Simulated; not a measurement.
With PBE (plane waves, PAW), Cu2SiSe3 in the monoclinic phase (Cc; Pearson symbol mS24) relaxes to a = 6.744 Å, b = 11.833 Å, c = 6.768 Å, β = 108.6°. Si has 4 nearest neighbours from 2.29 Å (tetrahedral); Cu on 4a has 4 nearest neighbours from 2.41 Å (tetrahedral); Cu on 4a has 4 nearest neighbours from 2.41 Å (tetrahedral); Se on 4a has 4 nearest neighbours from 2.29 Å (tetrahedral). Against the elements it lies at -0.28 eV/atom, with no fitted shifts.

It is gapped at this level: 0.20 eV (smallest direct gap 0.21 eV).

The first step of the workflow began from a Materials Project structure, measured or hypothetical; the Crystallography Open Database copy checked does not list it. With Si and Cu taken as one species the cell has the higher symmetry F-43m, so it may be an ordered model of a mixed-site phase. Whether it is the stable phase at ambient conditions was not checked. Symmetry was held in the PBE relaxation; its stability against distortions is not shown here. The run is not spin-polarised. The references are the lowest solids computed at this level, not always the standard phases. Spin–orbit coupling is left out wherever it is not named.

Potentials: the earlier of the program's two PAW sets.
